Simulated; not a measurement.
## Notes on CsAgC

```yaml
crystal:
  lattice:
    - [0.00000, 0.00000, 6.24965]
    - [5.19116, -5.19116, 3.12483]
    - [5.19116, 5.19116, -3.12483]
  atoms:
    - { symbol: Ag, position: [0.39700, 0.20600, 0.50000] }
    - { symbol: Ag, position: [0.39700, 0.50000, 0.79400] }
    - { symbol: Ag, position: [0.10300, 0.79400, 0.50000] }
    - { symbol: Ag, position: [0.10300, 0.50000, 0.20600] }
    - { symbol: Cs, position: [0.74900, 0.18800, 0.18600] }
    - { symbol: Cs, position: [0.06300, 0.18600, 0.81200] }
    - { symbol: Cs, position: [0.75100, 0.81200, 0.81400] }
    - { symbol: Cs, position: [0.43700, 0.81400, 0.18800] }
    - { symbol: C, position: [0.24800, 0.19300, 0.18900] }
    - { symbol: C, position: [0.55900, 0.18900, 0.80700] }
    - { symbol: C, position: [0.25200, 0.80700, 0.81100] }
    - { symbol: C, position: [0.94100, 0.81100, 0.19300] }
```

Single point with PBE, no spin polarisation. Cutoff 420 eV, PAW datasets, 5×5×5 Γ-centred k mesh, methfessel-paxton filling (width 0.0178 eV).

Q: Is it stable against the elements?

A: 1.56 eV an atom against the elements' usual phases (free molecules for gases, crystals otherwise, with no correction for O₂ or N₂), so at this geometry it isn't bound against them. Relaxing would lower it.

Q: What does the stress say?

A: The pressure is 0.3 GPa (compression positive), so with the atoms held at these fractions the cell is close to zero pressure; the forces are large, so a full relaxation may end otherwise.

Q: Which atom feels the largest force, and which way?

A: The largest is on C9 (and as large on other atoms): 3.06 eV/Å, components (3.06, 0.06, 0.00). It makes 43° with the line to a nearest neighbour, Ag4 at 2.26 Å, pointing towards it.

Q: Metal or insulator?

A: It is a metal, with about 14 states/eV a cell as the mean within 0.25 eV of the Fermi level, mostly C p (82 %).

Origin: a known structure type with other elements, at an estimated volume, so it need not be a known compound. Caveats: many states at the Fermi level without spin polarisation, so a magnetic state may lie lower; atoms or cell far from equilibrium.

Run time: the run behind this (12 atoms in its input) took 2.3 min (wall time) on one thread (processor not recorded). The program was a development build.
